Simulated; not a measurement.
AlP:
```cif
data_AlP
_chemical_formula_sum 'Al1 P1'
_space_group_name_H-M_alt 'Pm-3m'
_space_group_IT_number 221
_space_group_name_Hall '-P 4 2 3'
_cell_length_a 3.09061
_cell_length_b 3.09061
_cell_length_c 3.09061
_cell_angle_alpha 90.000
_cell_angle_beta 90.000
_cell_angle_gamma 90.000
loop_
_atom_site_label
_atom_site_type_symbol
_atom_site_symmetry_multiplicity
_atom_site_Wyckoff_symbol
_atom_site_fract_x
_atom_site_fract_y
_atom_site_fract_z
_atom_site_occupancy
Al1 Al 1 a 0.00000 0.00000 0.00000 1
P1 P 1 b 0.50000 0.50000 0.50000 1
```

A property workflow with PBEsol (plane waves, PAW), all on one shared machine, so costs are rough. They are CPU times relative to one bare SCF run on the 13×13×13 mesh, and much of their spread comes from the meshes listed.

| step | k-mesh, cutoff | relative cost |
|---|---|---|
| first relaxation (coarse mesh) | 8×8×8, 420 eV | 3 |
| final relaxation | 13×13×13, 420 eV | 3 |
| SCF, bands and DOS | 13×13×13, 420 eV | 4 |
| elastic tensor (finite strains) | 28×28×28, 420 eV | 100 |
| phonons at Γ (DFPT) | 13×13×13, 420 eV | 6 |
| six volumes for the equation of state | 13×13×13, 420 eV | 6 |

The start of the workflow was typed in or built on a structure type; neither database checked (COD, Materials Project) lists it. It is not the phase usual at ambient conditions (space group No. 216). Symmetry was held in the PBEsol relaxation. At this level the phase is mechanically unstable. As this level gives no gap, shear constants depend on the k-mesh and smearing (Fermi–Dirac, 0.1 eV here). As this level gives no gap, phonon frequencies hold no LO–TO term and depend on the k-mesh and smearing (Fermi–Dirac, 0.1 eV here).

Potentials: the earlier of the program's two PAW sets. The files were generated under PBE; for other functionals the program regenerates the frozen cores, and for LDA and PBEsol the local potential too.
